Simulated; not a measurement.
In PBE in a plane-wave PAW code, ScMo$_{3}$C in the anti-perovskite structure (Pm-3m) relaxes to a = 4.227 Å. Sc has 12 nearest neighbours from 2.99 Å (cuboctahedral); C has 6 nearest neighbours from 2.11 Å (octahedral). Its formation energy from the elements is 0.041 eV/atom, with no fitted shifts.

Electronic character: metallic (no gap).

An equation-of-state fit gives a bulk modulus of 212 GPa.

The start of the workflow was typed in or built on a structure type; neither database checked (COD, Materials Project) lists it. Whether it is the stable phase at ambient conditions was not checked. The cell was relaxed with PBE under the symmetry of its start; whether a distortion lowers the energy is not shown. No spin polarisation was allowed. The references are the lowest solids computed at this level, not always the standard phases. Spin–orbit coupling is left out wherever it is not named.

Potentials: the earlier of the program's two PAW sets.
